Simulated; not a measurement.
The relaxed structure here is a generated cell of Pd: the first start was made by placing the elements on the sites of a structure type, and the end was not matched to a known phase here, so it may be hypothetical. Known forms of Pd include space group No. 225.

One stationary structure of Pd. The numbers are results of PBEsol (plane waves to 420 eV, PAW, scalar-relativistic), not measurements.

```xyz
1
Lattice="2.5655 0.0000 0.0000 0.0000 2.5655 0.0000 0.0000 0.0000 2.5655" Properties=species:S:1:pos:R:3 pbc="T T T"
Pd     0.0000     0.0000     0.0000
```

**Question.** Find the space group and the Wyckoff positions (tolerance 0.01 Å).

**Answer.** Space group Pm-3m (No. 221); a = 2.566 Å, b = 2.566 Å, c = 2.566 Å, α = 90.00°, β = 90.00°, γ = 90.00°

| atom | site | symmetry | x | y | z |
|---|---|---|---|---|---|
| Pd | 1a | m-3m | 0.0000 | 0.0000 | 0.0000 |

This is the simple cubic type.

**Question.** Give the shortest distances between elements (the closest pairs, up to four, under 3.6 Å).

**Answer.** Pd–Pd 2.57 Å.

```yaml
volume_per_atom: 16.89 Å³
band_gap: zero (metallic)
Density of states at the Fermi level: about 1.5 states/eV/atom (0.05 eV Fermi–Dirac broadening, 18×18×18 k-mesh)
```

No spin polarisation in the result.

The run could not lose the symmetry of its start, so the end can be a saddle point.
